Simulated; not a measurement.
Relaxed candidate structures of VSi2:

A. Pnma (No. 62), oP12; a = 6.029 Å, b = 3.247 Å, c = 8.354 Å, α = β = γ = 90.00°; V 4c (0.256, 0.250, 0.176); Si 4c (0.135, 0.250, 0.457); Si 4c (0.070, 0.250, 0.879); non-magnetic

B. R32, hexagonal axes (No. 155), hR9; a = b = 7.3051 Å, c = 8.7884 Å, α = β = 90.00°, γ = 120.00°; Si 18f (0.211, 0.166, 0.267); V 9e (0.749, 0.749, 0.500); non-magnetic

C. P6₂22 (No. 180), hP9, AFLOW prototype AB2_hP9_180_d_j (C40, as in CrSi2); a = b = 4.566 Å, c = 6.366 Å, α = β = 90.00°, γ = 120.00°; V 3c (0.500, 0.000, 0.000); Si 6i (0.163, 0.326, 0.000); non-magnetic

D. I4₁/amd, origin choice 1 (No. 141), tI12; a = 4.7866 Å, b = 4.7866 Å, c = 8.0265 Å, α = 90.00°, β = 90.00°, γ = 90.00°; Si 8e (0.000, 0.000, 0.311); V 4a (0.000, 0.000, 0.000); non-magnetic

Task: Order them by energy per atom (lowest first) at the level PBE (plane waves to 420 eV, PAW, scalar-relativistic).

Result: C (reference, the lowest of the structures calculated here), A (+0.14 eV/atom), B (+0.51 eV/atom), D (+0.75 eV/atom)

Each run could gain symmetry but not lose that of its start, so entries can be saddle points. All of these are generated cells (placed on structure types, drawn at random, substituted or restacked) that were not matched to a known phase here. Each structure is listed in the lowest spin state found for it. Energies are at zero temperature and pressure, without zero-point motion. Each cell has its own k-point mesh; energy differences are given only to the digits this allows. No spin polarisation in the result.
